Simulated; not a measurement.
BeS (CsCl type), relaxed and computed with several functionals (plane waves, PAW).

| functional | a (Å) | ΔH_f (eV/atom) | B₀ by P(V) fit (GPa) |
|---|---|---|---|
| PBEsol | … | … | … |
| PBE | 2.926 | 0.45 | 84.4 |
| r²SCAN | 2.942 | 0.49 | 82.7 |

Question: Some entries are withheld; supply them.

Answer: 
- PBEsol, a (Å): 2.895
- PBEsol, ΔH_f (eV/atom): 0.32
- PBEsol, B₀ by P(V) fit (GPa): 91.2

Constructed cells (a structure type filled with these elements, in neither database checked): BeS, CsCl type. Unstable at this level: BeS, CsCl type with PBEsol; BeS, CsCl type with PBE; BeS, CsCl type with r²SCAN. All cells were relaxed under the symmetry of their starts (and spin orders); stability against distortions was not tested throughout.

Potentials: the later of the program's two PAW sets.

The program is a plane-wave DFT code.

Formation energies count from the lowest solids of the elements computed at the same level, not from gases.
